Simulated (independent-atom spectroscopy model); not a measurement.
Simulated without chemical shifts from Dirac-Slater cross sections, dipole angular factors and TPP-2M paths; analyser transmission is flat. The TPP-2M gap parameter is set to 0, which shortens the paths if the solid is an insulator. At this photon energy non-dipole terms are ignored and TPP-2M is extrapolated. Listed are full shells bound by more than 14 eV, with kinetic energy above 150 eV and area above 1 % of the strongest (a doublet is listed only if both partners pass the cuts on binding and kinetic energy, and then whole if its stronger partner passes 1 %); Auger lines and the 2s levels of N, O and F are left out, and shallow levels are bands in real solids. Conditions: photon energy 5414.7 eV, 60° between source and analyser; density 9.551 g/cm³.

**Question.** Which composition gives this spectrum?

```tsv
binding energy (eV)	relative intensity
22.3	2.2
37.4	1.0
73.5	5.3
94.6	2.9
115.1	8.4
117.8	5.3
122.2	4.3
136.0	2.7
217.6	9.7
236.3	5.4
304.5	5.5
385.0	27.4
405.7	20.5
609.5	26.8
720.5	13.7
846.2	10.9
928.8	24.0
948.3	17.4
1242.0	38.9
1337.0	21.0
1511.0	18.2
2389.0	100.0
2485.0	72.3
2957.0	64.1
3416.0	26.1
3704.0	16.1
```

In this model the signal per atom, relative to the largest, is 0.389 for the peak at 1242.0, 1.00 for the peak at 2389.0.

A. PrTl₃
B. Pr₃Tl
C. PrTl
D. Pr₂Tl

**Answer.** C. Assignments: 22.3 Pr 5p, 37.4 Pr 5s, 73.5 Tl 5p3/2, 94.6 Tl 5p1/2, 115.1 Pr 4d, 117.8 Tl 4f7/2, 122.2 Tl 4f5/2, 136.0 Tl 5s, 217.6 Pr 4p3/2, 236.3 Pr 4p1/2, 304.5 Pr 4s, 385.0 Tl 4d5/2, 405.7 Tl 4d3/2, 609.5 Tl 4p3/2, 720.5 Tl 4p1/2, 846.2 Tl 4s, 928.8 Pr 3d5/2, 948.3 Pr 3d3/2, 1242.0 Pr 3p3/2, 1337.0 Pr 3p1/2, 1511.0 Pr 3s, 2389.0 Tl 3d5/2, 2485.0 Tl 3d3/2, 2957.0 Tl 3p3/2, 3416.0 Tl 3p1/2, 3704.0 Tl 3s. Intensity over signal per atom gives Pr 38.9/0.389 ≈ 100, Tl 100.0/1.00 ≈ 100, in the ratio 1 : 1.
